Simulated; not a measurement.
Input file for the unnamed code:

Unnamed-code input:
```yaml
crystal:
  lattice:
    - [2.0822540306, 1.2021899251, 10.0613389505]
    - [-2.0822540306, 1.2021899251, 10.0613389505]
    - [0.0, -2.4043798502, 10.0613389505]
  atoms:
    - { symbol: Bi, position: [0.3977033417, 0.3977033417, 0.3977033417] }
    - { symbol: Bi, position: [0.6022966583, 0.6022966583, 0.6022966583] }
    - { symbol: Se, position: [0.0, 0.0, 0.0] }
    - { symbol: Se, position: [0.2177063498, 0.2177063498, 0.2177063498] }
    - { symbol: Se, position: [0.7822936502, 0.7822936502, 0.7822936502] }
kpoints:
  mp_grid: { grid: [8, 8, 8] }
  band_path:
    path:
      - [[0.0, 0.0, 0.0], [0.5, 0.5, 0.5], [0.8238153849, 0.1761846151, 0.5]]  # Γ-T-H_2
      - [[0.5, -0.1761846151, 0.1761846151], [0.5, 0.0, 0.0], [0.0, 0.0, 0.0], [0.3380923076, -0.3380923076, 0.0]]  # H_0-L-Γ-S_0
      - [[0.6619076924, 0.0, 0.3380923076], [0.5, 0.0, 0.5], [0.0, 0.0, 0.0]]  # S_2-F-Γ
      - [VBM, CBM]
    npoints: 16
hamiltonian:
  xc: r2scan
  pseudopotentials: { kind: paw }
scf:
  n_extra_bands: 10
  convergence: { dr2_threshold: 0.0000000001 }
  occupations: { method: fixed }
checkpoint: { write: static.run }
output:
  forces: true
  stress: true
  eigenvalues: true
  cutoff_correction: 700 eV
  dos:
    e_range: [-15.0, 12.0]
    de: 0.05
    nscf_kmesh: { grid: [12, 12, 12] }
    projected: { site_lists: { cell: [Bi, Se] } }
```

Output (shortened):

```
basis.fft_grid_basis auto: the FFT boxes are laid along the combinations [[1, 0, -1], [0, 1, -1], [0, 0, 1]] of the cell's own vectors, 4.165, 4.165 and 10.345 …
Pseudopotentials: kind: paw
Pseudopotential: Bi, paw, valence charge 15
Pseudopotential: Se, paw, valence charge 16
Functional definition: r2SCAN
Crystal: 5 atoms, lattice volume = 151.117 Å³
Basis set: ecut = 500 eV, 3883 PW (Γ), FFT grids on a1−a3, a2−a3, a3, exchange–correlation on 128×128×320 points (64 copies of the dense FFT grid, shifted against one another)
Bands: 49, of which v1, the nominal top of the filled ones, is band 39 counted from 1 (38 counted from 0)
Symmetry: 12 space group operations
Space group: R-3m (ITA 166), of the structure as read, at distance tolerance 5.3e-5 Å
k-points: 65 of 512
PAW frozen core: Bi, regenerated for the run's functional
PAW frozen core: Se, regenerated for the run's functional
Initial wavefunctions: pseudopotential atomic-orbital guess
Eigensolver: davidson
Functional: x = r2scan, c = r2scan; τ floored in thin density (d = 2e-4 eV/Å³)
SCF iter   1: F=—  HF=-41258.641440 eV  |F-HF|=—  |Δ(HF+E_count)|=         —  Δρ=4.60e-3  dr2=7.91e-2  dr2_τ=1.23e-2  ethr=1.77e-3  ⟨swp⟩=5.0  Hψ=10888  notcnv=0  defer=480
all-band conjugate gradients solve this SCF's bands
preconditioner: auto → Resta (q_TF=auto, 2.444 Å⁻¹)
SCF iter   2: F=—  HF=-41258.645471 eV  |F-HF|=—  |Δ(HF+E_count)|=   4.03e-3  Δρ=2.28e-3  dr2=1.36e-2  dr2_τ=7.85e-4  ethr=1.01e-4  ⟨swp⟩=2.9  Hψ=6059  notcnv=0  defer=513
SCF iter   3: F=—  HF=-41258.645423 eV  |F-HF|=—  |Δ(HF+E_count)|=   4.80e-5  Δρ=1.23e-3  dr2=4.51e-3  dr2_τ=1.06e-4  ethr=1.75e-5  ⟨swp⟩=3.4  Hψ=4200  notcnv=0  defer=515
SCF iter   4: F=—  HF=-41258.645386 eV  |F-HF|=—  |Δ(HF+E_count)|=   3.71e-5  Δρ=4.24e-4  dr2=2.51e-4  dr2_τ=8.30e-6  ethr=5.78e-6  ⟨swp⟩=2.0  Hψ=3481  notcnv=0  defer=515
SCF iter   5: F=—  HF=-41258.645481 eV  |F-HF|=—  |Δ(HF+E_count)|=   9.50e-5  Δρ=1.45e-4  dr2=2.39e-5  dr2_τ=6.82e-7  ethr=3.22e-7  ⟨swp⟩=2.0  Hψ=3877  notcnv=0  defer=466
SCF iter   6: F=—  HF=-41258.645488 eV  |F-HF|=—  |Δ(HF+E_count)|=   7.69e-6  Δρ=2.48e-5  dr2=1.05e-6  dr2_τ=3.52e-8  ethr=3.07e-8  ⟨swp⟩=2.0  Hψ=4861  notcnv=0  defer=303
SCF iter   7: F=—  HF=-41258.645531 eV  |F-HF|=—  |Δ(HF+E_count)|=   4.30e-5  Δρ=8.54e-6  dr2=1.07e-7  dr2_τ=6.28e-9  ethr=1.34e-9  ⟨swp⟩=2.0  Hψ=5541  notcnv=0  defer=279
SCF iter   8: F=—  HF=-41258.645531 eV  |F-HF|=—  |Δ(HF+E_count)|=   2.07e-8  Δρ=2.76e-6  dr2=9.75e-9  dr2_τ=2.72e-10  ethr=1.38e-10  ⟨swp⟩=2.0  Hψ=5518  notcnv=0  defer=279
SCF iter  10: F=-41258.645531 eV  HF=-41258.645531 eV  |F-HF|=2.18e-11  |Δ(HF+E_count)|=  2.11e-10  Δρ=1.30e-7  dr2=2.70e-11  dr2_τ=6.75e-13  ethr=1.00e-12  ⟨swp⟩=14.8  Hψ=19480  notcnv=0
SCF 1 converged in 10 iterations: F = -41258.645531 eV  dr2 = 2.70e-11
NSCF: frozen V_eff on 32 k-points
NSCF: frozen V_eff on 32 k-points
NSCF: frozen V_eff on 32 k-points
NSCF: frozen V_eff on 30 k-points
NSCF: frozen V_eff on 19 k-points
NSCF: frozen V_eff on 19 k-points
NSCF: frozen V_eff on 11 k-points
NSCF: frozen V_eff on 8 k-points
NSCF: frozen V_eff on 7 k-points
NSCF: frozen V_eff on 5 k-points
NSCF: frozen V_eff on 132 k-points
NSCF: frozen V_eff on 189 k-points
SCF converged after 10 iterations
Free energy (F): -41258.645531 eV
Harris-Foulkes:  -41258.645531 eV  (|F-HF|=2.18e-11)
Internal energy: -41258.645531 eV  (E = F + TS)
E sigma→0 (E₀):  -41258.645531 eV
Estimated correction to a cutoff of 700 eV: -0.002425 eV
Fermi energy:    7.677459 eV
--- Per-component energies (eV) ---
  E_band       = -1468.089305
  E_kinetic    = 954.450352
  E_local      = -10989.849036  (includes V_loc(G=0)·N_el)
  E_nonlocal   = -659.181326
  E_hartree    = 4895.176378
  E_xc         = -577.421022
  E_vxc        = -630.858245  (∫ρ·V_xc dr)
  E_paw        = -27151.294989  (= ΣΔE_a)
  E_vpaw       = 29.868681  (= ΣTr[D̂ρ^β])
  E_aug_tail   = -0.001145  (compensation charges beyond the density's cutoff)
  E_vtau       = 37.128656  (kinetic-family band-sum trace: ∫τ·v_τ [+ j·A + Jᵃ·Aᵃ] dr)
  E_ewald      = -7726.981527
  E_core_change = -3.543216  (= ΣΔE_core)
  E_smearing   =  0.000000  (= −TS)
  E_closure    = 0.000000  (closes the sum)
  Σ components = -41258.645531   (vs F -41258.645531, Δ=0.00e0)
  [band-id]    e_kinetic+e_local+e_nonlocal+2·e_hartree+e_vxc+e_vpaw+e_augmentation_tail+e_vtau = -1468.089306   (vs E_band -1468.089305, Δ=-1.20e-6)
--- Forces (eV/Å), atoms counted from 1 ---
  atom   1  Bi     0.00000000     0.00000000     0.00000947
  atom   2  Bi     0.00000000     0.00000000    -0.00000947
  atom   3  Se     0.00000000     0.00000000     0.00000000
  atom   4  Se     0.00000000     0.00000000     0.00025637
  atom   5  Se     0.00000000     0.00000000    -0.00025637
  max |Σ_I F_I| component: 4.63e-18 eV/Å
--- Stress (GPa, compression-positive) ---
       -0.001980       0.000000       0.000000
        0.000000      -0.001980       0.000000
        0.000000       0.000000      -0.000749
  P = ⅓ Tr σ = -0.0016 GPa (-0.016 kbar)
  The stress holds the Pulay correction. Without it, at fixed plane waves, as pw.x and ABINIT print it: P = -0.0162 GPa
  The stress includes an estimate of the error left by incomplete SCF convergence (largest component  0.0000 GPa …
--- Band table (eV; the first three rows and the last of 65) ---
  k-point 0: bands = ["-40.1556", "-40.1556", "-40.1556", "-40.1556", "-40.1414", "-40.1414", "-40.1412", "-40.1412", "-40.1346", "-40.1345", "-40.0321", "-40.0247", "-40.0247", "-39.9938", "-39.9938", "-16.0006", "-16.0006", "-15.9987", "-15.9987", "-15.9905", "-15.9881", "-15.9794", "-15.9794", "-15.9769", "-15.9769", "-6.8563", "-6.2521", "-5.1896", "-1.8504", "-0.8525", "5.8046", "5.9920", "5.9920", "6.0048", "6.1284", "6.1284", "6.6536", "6.6536", "7.6775", "8.4981", "9.6379", "9.6379", "10.2983", "10.8009", "10.8009", "14.3527", "15.2121", "15.4510", "15.4510"]
  k-point 1: bands = ["-40.1556", "-40.1556", "-40.1556", "-40.1556", "-40.1414", "-40.1414", "-40.1412", "-40.1412", "-40.1346", "-40.1345", "-40.0321", "-40.0247", "-40.0247", "-39.9938", "-39.9938", "-16.0030", "-16.0007", "-15.9971", "-15.9952", "-15.9883", "-15.9860", "-15.9815", "-15.9799", "-15.9788", "-15.9769", "-6.7118", "-6.1225", "-5.1133", "-1.9242", "-1.0568", "4.9055", "5.1409", "5.5799", "5.6736", "6.0579", "6.5001", "6.6299", "6.9244", "7.3052", "9.2355", "9.8798", "9.9864", "10.3044", "10.9190", "11.2012", "14.0530", "14.6292", "15.6564", "15.7334"]
  k-point 2: bands = ["-40.1556", "-40.1556", "-40.1555", "-40.1555", "-40.1414", "-40.1414", "-40.1413", "-40.1412", "-40.1345", "-40.1345", "-40.0321", "-40.0248", "-40.0247", "-39.9938", "-39.9937", "-16.0099", "-16.0065", "-15.9898", "-15.9881", "-15.9878", "-15.9841", "-15.9811", "-15.9793", "-15.9781", "-15.9761", "-6.2938", "-5.7629", "-4.9280", "-2.2163", "-1.6089", "3.7746", "4.4480", "4.8482", "5.0498", "5.5693", "6.2984", "6.5798", "6.6448", "7.3576", "9.3560", "10.2256", "10.3356", "10.9792", "11.4155", "12.1987", "13.1178", "14.7312", "15.8091", "16.3618"]
  k-point 64: bands = ["-40.1556", "-40.1556", "-40.1556", "-40.1556", "-40.1414", "-40.1414", "-40.1412", "-40.1412", "-40.1346", "-40.1345", "-40.0321", "-40.0247", "-40.0247", "-39.9938", "-39.9938", "-16.0006", "-16.0006", "-15.9987", "-15.9987", "-15.9904", "-15.9882", "-15.9794", "-15.9794", "-15.9769", "-15.9769", "-6.7913", "-6.3926", "-5.0627", "-2.0741", "-0.6451", "5.3671", "5.9484", "5.9484", "6.2262", "6.2262", "6.5777", "6.5822", "6.5822", "7.3945", "8.6530", "9.7744", "9.7744", "10.2639", "10.6441", "10.6441", "14.3631", "15.2762", "15.2762", "15.4762"]
  band table: 49 of 49 bands, residual norms ≤ 1.0e-3 eV
```

Cost: around 2.6 core-minutes (rough) on shared cores.

The r²SCAN relaxation kept the symmetry of its start. A crystal of weakly bound layers computed without a dispersion correction: the cell and the soft elastic constants depend strongly on that. Spin–orbit coupling is left out wherever it is not named.

Potentials: the later of the program's two PAW sets.

The unnamed code is a plane-wave DFT program.
